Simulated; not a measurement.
SiC2N4:
```yaml
crystal:
  lattice:
    - [0.00000, 3.62759, 3.62759]
    - [3.62759, 0.00000, 3.62759]
    - [3.62759, 3.62759, 0.00000]
  atoms:
    - { symbol: C, position: [0.12500, 0.12500, 0.12500] }
    - { symbol: C, position: [0.62500, 0.12500, 0.12500] }
    - { symbol: C, position: [0.12500, 0.62500, 0.12500] }
    - { symbol: C, position: [0.12500, 0.12500, 0.62500] }
    - { symbol: Si, position: [0.75000, 0.75000, 0.75000] }
    - { symbol: Si, position: [0.50000, 0.50000, 0.50000] }
    - { symbol: N, position: [0.36130, 0.36130, 0.36130] }
    - { symbol: N, position: [0.91609, 0.36130, 0.36130] }
    - { symbol: N, position: [0.36130, 0.91609, 0.36130] }
    - { symbol: N, position: [0.36130, 0.36130, 0.91609] }
    - { symbol: N, position: [0.88870, 0.88870, 0.88870] }
    - { symbol: N, position: [0.33391, 0.88870, 0.88870] }
    - { symbol: N, position: [0.88870, 0.33391, 0.88870] }
    - { symbol: N, position: [0.88870, 0.88870, 0.33391] }
```

Relaxed with PBE. Special points in fractions of this cell's reciprocal vectors: Γ (0.000, 0.000, 0.000); X (0.500, 0.000, 0.500); U (0.625, 0.250, 0.625); K (0.375, 0.375, 0.750); L (0.500, 0.500, 0.500); W (0.500, 0.250, 0.750).

### Question
List the band energies nearest the Fermi level at these points for PBE in a plane-wave PAW code.

### Answer
In eV from the Fermi level; about four levels below and three above (degenerate sets whole), none deeper than 8.9 eV; points with the same levels are listed once.

| k | below | above |
|---|---|---|
| Γ | -0.81 -0.81 -0.07 -0.07 -0.07 | 0.01 0.01 0.01 |
| X | -1.00 -1.00 -0.42 -0.42 | 3.44 3.44 4.55 4.55 |
| U | -2.02 -1.36 -1.09 -0.17 | 3.54 3.90 4.07 |
| L | -1.03 -1.03 -0.81 -0.37 -0.37 | 2.24 2.88 3.02 3.02 |
| W | -1.78 -1.78 -0.77 -0.77 | 4.05 4.05 4.41 4.41 |

Space group Fd-3m (spinel). The start of the workflow was typed in or built on a structure type; neither database checked (COD, Materials Project) lists it. COD files the formula under space group No. 224. Its standing as an ambient phase is unchecked. The cell was relaxed with PBE under the symmetry of its start; whether a distortion lowers the energy is not shown. The volume moved by 17 % from the start of the relaxation. Its formation energy is positive at this level, so the cell may be metastable or incomplete. A small band overlap can be real or an error of a semilocal functional. The Fermi level of a semimetal is unsure by some 0.05 eV on such meshes.

Potentials: the earlier of the program's two PAW sets.
